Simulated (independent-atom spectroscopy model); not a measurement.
**Li₄CoNi₅O₁₂: ion backscattering**

Material: Li₄CoNi₅O₁₂, density 4.453 g/cm³ (from a DFT-relaxed cell). Calculated for a thin film: kinematic factor at the mean atomic weight, Rutherford cross section in the laboratory frame with L'Ecuyer screening, area = atoms × cross section. Energy loss, isotope splitting and nuclear resonances are left out, resolution is ideal, and atoms about as light as the ion give no peak.

Conditions: 0.3 MeV ¹H ions, scattering angle 150°.

| energy (keV) | assignment | relative intensity | kinematic factor | cross section (b/sr) |
| --- | --- | --- | --- | --- |
| 173.8 | Li | 0.90 | 0.5794 | 0.143 |
| 237.1 | O | 19.7 | 0.7903 | 1.05 |
| 281.4 | Ni | 100.0 | 0.9380 | 12.8 |
| 281.5 | Co | 18.6 | 0.9382 | 11.9 |

Question: How do the shares of the listed intensity compare with the atomic fractions?

Answer: Ni: 71.8 % of the intensity, 22.7 % of the atoms; O: 14.1 % of the intensity, 54.5 % of the atoms; Co: 13.4 % of the intensity, 4.5 % of the atoms; Li: 0.6 % of the intensity, 18.2 % of the atoms. The Rutherford cross section grows roughly as Z².
